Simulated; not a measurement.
Relaxed PbTe (rock salt):

```
CELL_PARAMETERS angstrom
      0.00000     6.37986     6.37986
      3.18993     3.18993     6.37986
      3.18993     3.18993     0.00000
ATOMIC_POSITIONS crystal
  Te 0.00000 0.50000 0.50000
  Te 0.50000 0.50000 0.50000
  Pb 0.00000 0.00000 0.00000
  Pb 0.50000 0.00000 0.00000
```

A phonon eigenvector at X = (0.5, 0.5, 0.0) is frozen into this cell: atom i moves by Q times the vector below, so Q is the largest atomic displacement, in Å. The cell is held. It is one choice among 2 degenerate patterns. (q is in reciprocal vectors of the primitive cell; the cell shown is doubled to hold the pattern.)

```csv
atom,x,y,z
Te1,0.000,-0.620,0.000
Te2,0.000,0.620,0.000
Pb3,0.000,1.000,0.000
Pb4,0.000,-1.000,0.000
```

All values below come from LDA (plane waves to 420 eV, PAW, scalar-relativistic). k mesh 9×9×9 (Γ-centred), Fermi-Dirac smearing 0.05 eV. E stands for the smeared free energy. PbTe was relaxed with its symmetry unable to fall. Spin-orbit coupling is left out, though Pb and Te are heavy. The relaxation of PbTe began in Pnma and ended in this group. The zero of ΔE is the undisplaced structure.

```csv
Q (Å),ΔE (meV/cell)
-0.2800,withheld
-0.2333,36.0
-0.1867,22.3
-0.1400,12.2
-0.0933,5.3
-0.0467,1.3
0.0000,0.0
0.0467,1.3
0.0933,5.3
0.1400,12.2
0.1867,22.3
0.2333,36.0
0.2800,withheld
```

**Question.** Fit an even polynomial form (powers 2, 4) to the given rows and predict ΔE at Q = 0.2800.

**Answer.** Least squares on the 11 given rows: ΔE = (600.4)·Q² + (1122)·Q⁴, in meV/cell with Q in Å; root-mean-square residual 0.01 meV/cell. At 0.2800 the fit gives 54.0 meV/cell; the calculation gives 54.0 meV/cell, the same to the digits shown. The quadratic term alone would give 47.1 meV/cell.

(A displaced cell: forces are minus the slopes of the energy, force constants its curvatures, and phonons follow from these.)
